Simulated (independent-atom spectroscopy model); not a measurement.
Simulated for a thin foil from relativistic binary-encounter-Bethe cross sections with tabulated yields, Coster-Kronig feeding and branching; no absorption or detector response. Only a fixed set of main lines is modelled (Kα, Kβ; from Sc Lℓ, Lη, Lα, Lβ1-4,6,15, Lγ1-3; from Gd Mα and Mβ, which are rough), and Siegbahn partners within 80 eV are merged at their weighted mean. Lines under 0.5 % are left out. Conditions: 300 keV beam, spectrum up to 10 keV.

**Question.** Every element of the compound shows at least one peak. Which elements are present, and in what ratio?

| energy (keV) | relative intensity |
| --- | --- |
| 0.525 | 100.0 |
| 1.686 | 1.3 |
| 1.922 | 34.3 |
| 1.996 | 14.6 |
| 2.068 | 2.2 |
| 2.253 | 1.3 |
| 2.558 | 36.0 |
| 2.683 | 13.0 |
| 2.755 | 3.0 |
| 2.836 | 2.0 |
| 2.965 | 0.73 |
| 3.181 | 0.50 |
| 3.954 | 2.4 |
| 4.331 | 0.78 |
| 4.465 | 62.7 |
| 4.827 | 28.0 |
| 4.897 | 11.1 |
| 4.994 | 0.54 |
| 5.157 | 9.9 |
| 5.531 | 4.5 |
| 5.804 | 2.5 |

In this model the signal per atom, relative to the largest, is 0.464 for the peak at 0.525, 0.954 for the peak at 1.922, 1.00 for the peak at 2.558, 0.871 for the peak at 4.465.

**Answer.** Ba₂YRuO₆. Assignments: 0.525 O Kα1,2, 1.686 Y Lℓ, 1.922 Y Lα1,2, 1.996 Y Lβ1, 2.068 Y Lβ3,4, 2.253 Ru Lℓ, 2.558 Ru Lα1,2, 2.683 Ru Lβ1, 2.755 Ru Lβ3,4, 2.836 Ru Lβ2,15, 2.965 Ru Lγ1, 3.181 Ru Lγ2,3, 3.954 Ba Lℓ, 4.331 Ba Lη, 4.465 Ba Lα1,2, 4.827 Ba Lβ1, 4.897 Ba Lβ3,4, 4.994 Ba Lβ6, 5.157 Ba Lβ2,15, 5.531 Ba Lγ1, 5.804 Ba Lγ2,3. Intensity over signal per atom gives O 100.0/0.464 ≈ 220, Y 34.3/0.954 ≈ 36, Ru 36.0/1.00 ≈ 36, Ba 62.7/0.871 ≈ 72, in the ratio 6 : 1 : 1 : 2.
